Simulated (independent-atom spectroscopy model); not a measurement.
X-ray reflectivity of TiSi₂ / SiO₂

Simulated: specular X-ray reflectivity by Parratt recursion with Névot-Croce roughness and Henke factors; no beam divergence or background; θ is the grazing angle of incidence, not 2θ. Photon energy 10000 eV; layers from the top.

| layer | density (g/cm³) | thickness (nm) | roughness of its top (nm) |
| --- | --- | --- | --- |
| TiSi₂ | 3.59 | 4.71 | 0.41 |
| SiO₂ | 2.2 | substrate | 0.99 |

(θ (°), log₁₀ R): (0.100, -0.01), (0.150, -0.03), (0.200, -0.65), (0.250, -1.07), (0.300, -1.37), (0.350, -1.64), (0.400, -1.89), (0.450, -2.15), (0.500, -2.40), (0.550, -2.66), (0.600, -2.93), (0.650, -3.18), (0.700, -3.42), (0.750, -3.60), (0.800, -3.73), (0.850, -3.82), (0.900, -3.88), (0.950, -3.95), (1.000, -4.02), (1.050, -4.11), (1.100, -4.20), (1.150, -4.31), (1.200, -4.42), (1.250, -4.54), (1.300, -4.65), (1.350, -4.77), (1.400, -4.87), (1.450, -4.97), (1.500, -5.07), (1.550, -5.16), (1.600, -5.24), (1.650, -5.33), (1.700, -5.42), (1.750, -5.50), (1.800, -5.59), (1.850, -5.68), (1.900, -5.77), (1.950, -5.86), (2.000, -5.95), (2.050, -6.04)

The reflectivity stays below one half from 0.2° on. Away from its ends the grid shows no minima deeper than 0.02 in log₁₀ R, and log₁₀ R is -6.0 at 2.05°.
